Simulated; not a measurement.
A starting guess for Bi:

```
CELL_PARAMETERS angstrom
      2.27160     1.31151     3.96008
     -2.27160     1.31151     3.96008
      0.00000    -2.62302     3.96008
ATOMIC_POSITIONS crystal
  Bi 0.23700 0.23700 0.23700
  Bi 0.76300 0.76300 0.76300
```

Question: What pressure and largest force component does the unnamed program at the PBE+D3(BJ) level (PAW) find here?

Answer: -1.0 GPa and 0.11 eV/Å.

Question: Cell and atoms are relaxed under the start's symmetry. What changes?

Answer: The volume shrinks by 2.2 % and the energy changes by -3 meV/atom; space group R-3m. Structure at the end of this first relaxation, on a coarse k-mesh:
```
CELL_PARAMETERS angstrom
      2.26626     1.30842     3.88975
     -2.26626     1.30842     3.88975
      0.00000    -2.61685     3.88975
ATOMIC_POSITIONS crystal
  Bi 0.23696 0.23696 0.23696
  Bi 0.76304 0.76304 0.76304
```

Symmetry was held in the PBE+D3(BJ) relaxation. The pairwise dispersion correction was not fitted to metals. Spin–orbit coupling is left out wherever it is not named.

Potentials: the earlier of the program's two PAW sets.
